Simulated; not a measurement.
NaCl (CsCl type, Pm-3m) under volume change, DFT-LDA with PAW potentials, scaled uniformly.

```
V (Å³/atom)  E − E(relaxed) (meV/atom)  P (GPa)  gap on the k-mesh (eV)
-----------  -------------------------  -------  ----------------------
17.397                               ?        ?                       ?
17.970                             8.3     2.49                    4.26
18.544                             1.9     1.13                    4.13
19.117                             0.0    -0.01                    4.01
19.691                               ?        ?                       ?
20.264                             6.8    -1.78                    3.79
20.838                            14.4    -2.46                    3.70
```

What belongs in the gaps?


- 17.397, E − E(relaxed) (meV/atom): 20.0
- 17.397, P (GPa): 4.10
- 17.397, gap on the k-mesh (eV): 4.41
- 19.691, E − E(relaxed) (meV/atom): 1.8
- 19.691, P (GPa): -0.97
- 19.691, gap on the k-mesh (eV): 3.90

What does a third-order Birch–Murnaghan fit give for V₀, B₀ and B′?

V₀ = 19.11 Å³/atom, B₀ = 34.9 GPa, B′ = 4.7.

How does the gap respond to pressure near equilibrium?

dE_g/d ln V ≈ -3.9 eV, so dE_g/dP = −(dE_g/d ln V)/B₀ ≈ 110 meV/GPa (for the gap sampled on this mesh).

This is a known high-pressure phase of the composition, computed here at zero pressure and temperature. The LDA relaxation kept the symmetry of its start. At this level the phase is dynamically unstable (imaginary phonons).

Potentials: the earlier of the program's two PAW sets. The files were generated under PBE; for other functionals the program regenerates the frozen cores, and for LDA and PBEsol the local potential too.
